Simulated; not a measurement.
CdS (wurtzite, space group No. 186) under volume change, the unnamed program at the LDA level (PAW), shape and atoms relaxed at each volume.

| V (Å³/atom) | E − E(relaxed) (meV/atom) | P (GPa) | gap on the k-mesh (eV) |
|---|---|---|---|
| 21.703 | 48.7 | 7.93 | 1.22 |
| 22.418 | … | … | … |
| 23.134 | … | … | … |
| 23.849 | 0.0 | 0.00 | 1.03 |
| 24.565 | 4.3 | -1.87 | 0.96 |
| 25.280 | 16.3 | -3.46 | 0.89 |
| 25.996 | 34.8 | -4.79 | 0.83 |

**Question.** Some entries are withheld; supply them.

**Answer.** 
- 23.134, E − E(relaxed) (meV/atom): 4.8
- 23.134, P (GPa): 2.21
- 23.134, gap on the k-mesh (eV): 1.09
- 22.418, E − E(relaxed) (meV/atom): 20.4
- 22.418, P (GPa): 4.83
- 22.418, gap on the k-mesh (eV): 1.16

**Question.** What does a third-order Birch–Murnaghan fit give for V₀, B₀ and B′?

**Answer.** V₀ = 23.85 Å³/atom, B₀ = 67.7 GPa, B′ = 4.6.

**Question.** How does the gap respond to pressure near equilibrium?

**Answer.** dE_g/d ln V ≈ -2.2 eV, so dE_g/dP = −(dE_g/d ln V)/B₀ ≈ 32 meV/GPa (for the gap sampled on this mesh).

Space group P6_3mc (wurtzite). The LDA relaxation kept the symmetry of its start; phonons on a q-mesh show no instability. Spin–orbit coupling is left out wherever it is not named.

Potentials: the later of the program's two PAW sets.
